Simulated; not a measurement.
A geometry of NiSb away from equilibrium: step 2 of the relaxation of a relaxed NiSb cell, doubled along one cell vector, shaken by Gaussian noise of σ = 0.08 Å a coordinate. Computed with PBE (plane waves to 420 eV, PAW, scalar-relativistic). Γ-centred k-mesh 10×10×3 on the run's cell (coarser than for final values), Fermi–Dirac smearing 0.05 eV.

```xyz
8
Lattice="3.2295 0.0015 0.0047 0.0015 3.2556 -0.0096 0.0213 -0.0435 14.7359" Properties=species:S:1:pos:R:3 pbc="T T T"
Ni     1.6507    -0.0469     4.1803
Ni     1.7293    -0.0605    11.6456
Ni     0.0758     1.5551     2.9708
Ni    -0.0292     1.6163    10.3172
Sb     1.6986     0.0136     1.6433
Sb     1.5945    -0.0411     9.0333
Sb     0.0806     1.6290     5.5810
Sb    -0.0765     1.6584    12.9821
```

Which atoms carry the largest force, and which way does it point?

0.83 eV/Å, on Ni2 (atoms numbered as listed); on Ni2 its components are (-0.74, 0.38, 0.00).

What is the pressure?

+1.9 GPa, compression positive.

No spin polarisation in the result. A magnetic state may lie lower. Without a van der Waals term the distances between weakly bound units are poorly fixed.

The end of the path is a generated cell of NiSb: the first start was made by placing the elements on the sites of a structure type, and the end was not matched to a known phase here, so it may be hypothetical.
